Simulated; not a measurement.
The relaxed structure here is a generated cell of Al: the first start was made by placing the elements on the sites of a structure type, and the end was not matched to a known phase here, so it may be hypothetical. Known forms of Al include space group No. 225.

A relaxed structure of Al. These are r2SCAN (plane waves to 500 eV, PAW, scalar-relativistic) values and carry that method's errors.

```
CELL_PARAMETERS angstrom
      2.81744     0.00000     0.00000
     -1.40872     2.43997     0.00000
      0.00000     0.00000     4.65873
ATOMIC_POSITIONS crystal
  Al 0.33333 0.66667 0.25000
  Al 0.66667 0.33333 0.75000
```

**Question.** Determine the symmetry and give the standard cell with its independent sites.

**Answer.** Space group P6₃/mmc (No. 194); a = b = 2.817 Å, c = 4.659 Å, α = β = 90.00°, γ = 120.00°

```
atom  site  symmetry       x       y       z
----  ----  --------  ------  ------  ------
Al      2c      -6m2  0.3333  0.6667  0.2500
```

This is the hcp (Mg type).

**Question.** Give the shortest distances between elements (the closest pairs, up to four, under 3.6 Å).

**Answer.** Al–Al 2.82 Å.

```yaml
volume_per_atom: 16.01 Å³
band_gap: zero (metallic)
Density of states at the Fermi level: about 0.44 states/eV/atom (0.05 eV Fermi–Dirac broadening, 19×19×10 k-mesh)
```

No spin polarisation in the result.

The run could not lose the symmetry of its start: the end is stationary, and may be a saddle point rather than a minimum.

It was reached from a disturbed copy of a Im-3m (No. 229) cell (bcc (W type)), against which it lies -0.07 eV/atom.
